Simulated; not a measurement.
Task: Each is relaxed and computed with DFT-r²SCAN with PAW potentials. Which is the only metal?
(A) Hf5Ge3, P6_3/mcm (Hf on 4d, Hf on 6g, Ge on 6g)
(B) ZnGeAs2, chalcopyrite
(C) HfO2, rutile
(D) HfSiO4, I4_1/amd (O on 16h, Si on 4b, Hf on 4a)

Result: A, Hf5Ge3, P6_3/mcm (Hf on 4d, Hf on 6g, Ge on 6g). Hf5Ge3: metal; ZnGeAs2: gap 0.60 eV (direct); HfSiO4: gap 6.00 eV (indirect); HfO2: gap 4.53 eV (direct). Not the usual ambient phase: HfO2, rutile. Standing as an ambient phase not checked: Hf5Ge3, P6_3/mcm (Hf on 4d, Hf on 6g, Ge on 6g); ZnGeAs2, chalcopyrite. All cells were relaxed under the symmetry of their starts (and spin orders); stability against distortions was not tested throughout. Rows with no word on spin ran without spin polarisation. Spin–orbit coupling is left out wherever it is not named.

Potentials: the later of the program's two PAW sets.
